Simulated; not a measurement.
Input:

Input:
```yaml
crystal:
  lattice:
    - [0.0, 2.7538140382, 2.7538140382]
    - [2.7538140382, 0.0, 2.7538140382]
    - [2.7538140382, 2.7538140382, 0.0]
  atoms:
    - { symbol: Al, position: [0.0, 0.0, 0.0] }
    - { symbol: P, position: [0.25, 0.25, 0.25] }
kpoints:
  mp_grid: { grid: [9, 9, 9] }
  band_path:
    path:
      - [[0.0, 0.0, 0.0], [0.5, 0.0, 0.5], [0.625, 0.25, 0.625]]  # Γ-X-U
      - [[0.375, 0.375, 0.75], [0.0, 0.0, 0.0], [0.5, 0.5, 0.5], [0.5, 0.25, 0.75], [0.5, 0.0, 0.5]]  # K-Γ-L-W-X
      - [VBM, CBM]
    npoints: 18
basis: { xc_grid: 2 }
hamiltonian:
  xc: pbe
  pseudopotentials: { kind: paw }
scf:
  n_extra_bands: 8
  convergence: { dr2_threshold: 0.0000000001 }
  occupations: { method: fixed }
checkpoint: { write: static.run }
output:
  forces: true
  stress: true
  eigenvalues: true
  cutoff_correction: 700 eV
  dos:
    e_range: [-15.0, 12.0]
    de: 0.05
    nscf_kmesh: { grid: [13, 13, 13] }
    projected: { site_lists: { cell: [Al, P] } }
```

Output (shortened):

```
Pseudopotential: Al, paw, valence charge 3
Pseudopotential: P, paw, valence charge 5
Functional definition: PBE
Crystal: 2 atoms, lattice volume = 41.767 Å³
Basis set: ecut = 420 eV, 869 PW (Γ), exchange–correlation on 54×54×54 points (8 copies of the dense FFT grid, shifted against one another)
Bands: 12, of which v1, the nominal top of the filled ones, is band 4 counted from 1 (3 counted from 0)
Symmetry: 24 space group operations
Space group: F-43m (ITA 216), of the structure as read, at distance tolerance 3.5e-5 Å
k-points: 35 of 729 (time reversal used)
SCF iter   1: F=—  HF=-1294.444151 eV  |F-HF|=—  |Δ(HF+E_count)|=         —  Δρ=1.35e-3  dr2=1.28e-3  ethr=1.77e-3  ⟨swp⟩=5.4  Hψ=2456  notcnv=0  defer=204
preconditioner: auto → none
SCF iter   2: F=—  HF=-1294.443843 eV  |F-HF|=—  |Δ(HF+E_count)|=   3.08e-4  Δρ=3.96e-4  dr2=5.61e-5  ethr=1.60e-5  ⟨swp⟩=2.7  Hψ=906  notcnv=0  defer=205
SCF iter   3: F=—  HF=-1294.443899 eV  |F-HF|=—  |Δ(HF+E_count)|=   5.51e-5  Δρ=1.66e-4  dr2=7.81e-6  ethr=7.02e-7  ⟨swp⟩=2.3  Hψ=458  notcnv=0  defer=205
SCF iter   4: F=—  HF=-1294.443910 eV  |F-HF|=—  |Δ(HF+E_count)|=   1.11e-5  Δρ=2.15e-5  dr2=2.96e-7  ethr=9.76e-8  ⟨swp⟩=2.5  Hψ=456  notcnv=0  defer=195
SCF iter   5: F=—  HF=-1294.443909 eV  |F-HF|=—  |Δ(HF+E_count)|=   3.68e-7  Δρ=8.91e-6  dr2=5.19e-8  ethr=3.70e-9  ⟨swp⟩=2.3  Hψ=479  notcnv=0  defer=188
SCF iter   6: F=—  HF=-1294.443909 eV  |F-HF|=—  |Δ(HF+E_count)|=   1.49e-8  Δρ=3.02e-6  dr2=5.67e-9  ethr=6.48e-10  ⟨swp⟩=2.4  Hψ=426  notcnv=0  defer=185
SCF iter   7: F=—  HF=-1294.443909 eV  |F-HF|=—  |Δ(HF+E_count)|=   1.52e-9  Δρ=4.43e-7  dr2=1.16e-10  ethr=7.09e-11  ⟨swp⟩=2.3  Hψ=450  notcnv=0  defer=185
SCF iter   8: F=-1294.443909 eV  HF=-1294.443909 eV  |F-HF|=1.82e-12  |Δ(HF+E_count)|=  3.41e-11  Δρ=6.08e-8  dr2=1.81e-12  ethr=1.25e-12  ⟨swp⟩=10.9  Hψ=3210  notcnv=0
SCF 1 converged in 8 iterations: F = -1294.443909 eV  dr2 = 1.81e-12
NSCF: frozen V_eff on 16 k-points
NSCF: frozen V_eff on 16 k-points
NSCF: frozen V_eff on 16 k-points
NSCF: frozen V_eff on 5 k-points
NSCF: frozen V_eff on 5 k-points
NSCF: frozen V_eff on 11 k-points
NSCF: frozen V_eff on 9 k-points
NSCF: frozen V_eff on 5 k-points
NSCF: frozen V_eff on 9 k-points
NSCF: frozen V_eff on 4 k-points
NSCF: frozen V_eff on 6 k-points
NSCF: frozen V_eff on 4 k-points
NSCF: frozen V_eff on 6 k-points
NSCF: frozen V_eff on 4 k-points
NSCF: frozen V_eff on 6 k-points
NSCF: frozen V_eff on 4 k-points
NSCF: frozen V_eff on 2 k-points
NSCF: frozen V_eff on 4 k-points
NSCF: frozen V_eff on 2 k-points
NSCF: frozen V_eff on 129 k-points
NSCF: frozen V_eff on 84 k-points
SCF converged after 8 iterations
Free energy (F): -1294.443909 eV
Harris-Foulkes:  -1294.443909 eV  (|F-HF|=1.82e-12)
Internal energy: -1294.443909 eV  (E = F + TS)
E sigma→0 (E₀):  -1294.443909 eV
Estimated correction to a cutoff of 700 eV: -0.000845 eV
Fermi energy:    4.796447 eV
--- Per-component energies (eV) ---
  E_band       = 3.344660
  E_kinetic    = 93.108642
  E_local      = -84.123689  (includes V_loc(G=0)·N_el)
  E_nonlocal   = 44.431757
  E_hartree    = 25.460857
  E_xc         = -101.254241
  E_vxc        = -89.691179  (∫ρ·V_xc dr)
  E_paw        = -1036.837026  (= ΣΔE_a)
  E_vpaw       = -11.302577  (= ΣTr[D̂ρ^β])
  E_aug_tail   = 0.000001  (compensation charges beyond the density's cutoff)
  E_ewald      = -235.230210
  E_smearing   =  0.000000  (= −TS)
  E_closure    =  0.000000  (closes the sum)
  Σ components = -1294.443909   (vs F -1294.443909, Δ=0.00e0)
  [band-id]    e_kinetic+e_local+e_nonlocal+2·e_hartree+e_vxc+e_vpaw+e_augmentation_tail = 3.344669   (vs E_band 3.344660, Δ=8.85e-6)
--- Forces (eV/Å), atoms counted from 1 ---
  atom   1  Al     0.00000000     0.00000000     0.00000000
  atom   2  P      0.00000000     0.00000000     0.00000000
  max |Σ_I F_I| component: 4.39e-17 eV/Å
--- Stress (GPa, compression-positive) ---
        0.004183       0.000000       0.000000
        0.000000       0.004183       0.000000
        0.000000       0.000000       0.004183
  P = ⅓ Tr σ = 0.0042 GPa (0.042 kbar)
--- Band table (eV; the first three rows and the last of 35) ---
  k-point 0: bands = ["-6.5558", "4.7964", "4.7964", "4.7964", "7.8824", "9.3233", "9.3233", "9.3233", "13.5591", "13.5591", "14.9188", "16.9476"]
  k-point 1: bands = ["-6.4234", "3.7866", "4.6800", "4.6800", "8.3431", "9.5492", "9.5492", "9.6456", "13.1556", "13.1556", "15.4866", "16.5013"]
  k-point 2: bands = ["-6.0453", "2.0889", "4.4294", "4.4294", "8.1213", "9.8839", "9.8839", "11.1493", "12.9487", "12.9487", "15.2149", "17.7102"]
  k-point 34: bands = ["-4.3260", "-0.0364", "1.6803", "2.3397", "8.9557", "10.1953", "10.6198", "12.1981", "15.0721", "16.4273", "18.0161", "19.3782"]
```

Cost: around 12 core-seconds (rough) on shared cores.

Symmetry was held in the PBE relaxation.

Potentials: the later of the program's two PAW sets.

The program is a plane-wave DFT code.
